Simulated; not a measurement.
Input and command of a calculation (plane waves; scalar-relativistic PAW potentials unless the input names others):

```yaml
crystal:
  lattice:
    - [4.6527557571, 0.0, 0.0]
    - [0.0, -3.9292923022, 4.3286728508]
    - [0.0, -3.9292923022, -4.3286728508]
  atoms:
    - { symbol: Al, position: [0.75, 0.6728745952, 0.1728745952] }
    - { symbol: Al, position: [0.25, 0.1728745952, 0.6728745952] }
    - { symbol: Al, position: [0.75, 0.3271254048, 0.8271254048] }
    - { symbol: Al, position: [0.25, 0.8271254048, 0.3271254048] }
    - { symbol: Al, position: [1.0, 0.8280260589, 0.8280260589] }
    - { symbol: Al, position: [0.5, 0.3280260589, 0.3280260589] }
    - { symbol: Al, position: [1.0, 0.1719739411, 0.1719739411] }
    - { symbol: Al, position: [0.5, 0.6719739411, 0.6719739411] }
    - { symbol: Ru, position: [0.25, 0.5, 0.0] }
    - { symbol: Ru, position: [0.75, 1.0, 0.5] }
    - { symbol: Fe, position: [0.0, 0.5, 0.5], spin: 4.0 }
    - { symbol: Fe, position: [0.5, 0.0, 0.0], spin: 4.0 }
basis:
  ecutwfc: 420
kpoints:
  mp_grid: { grid: [8, 6, 6] }
hamiltonian:
  xc: pbesol
scf:
  occupations: { method: gaussian, width: 0.1 }
  NELM: 0.3
  max_iter: 75
output:
  forces: true
  eigenvalues: true
  stress: true
magnetization:
  spin_polarized: true
```

```bash
dft run input.yaml --threads 2 --pin off --max-ram 5120MiB --backend cpu --events-out ev --progress --plain --runs-dir out
```

Problem. What is wrong with this input?

Solution. The program refuses it, because of a keyword of another program (scf.NELM: not typed → 0.3). Without that key it is accepted.

Abridged log:
```
Error: YAML parse error: error: line 27 column 3: unknown field `NELM`, expected one of max_iter, algorithm, n_extra_bands, self_checks, convergence, lower_state_search, omitted_lower_state_checks, lower_solution_reach, mixing, occupations, eigensolver, initial_density, exx
  --> <input>:27:3
   |
25 | scf:
26 |   occupations: { method: gaussian, width: 0.1 }
27 |   NELM: 0.3
   |   ^ unknown field `NELM`, expected one of max_iter, algorithm, n_extra_bands, self_checks, convergence, lower_state_search, omitted_lower_state_checks, lower_solution_reach, mixing, occupations, eigensolver, initial_density, exx
28 |   max_iter: 75
29 | output:
   |
```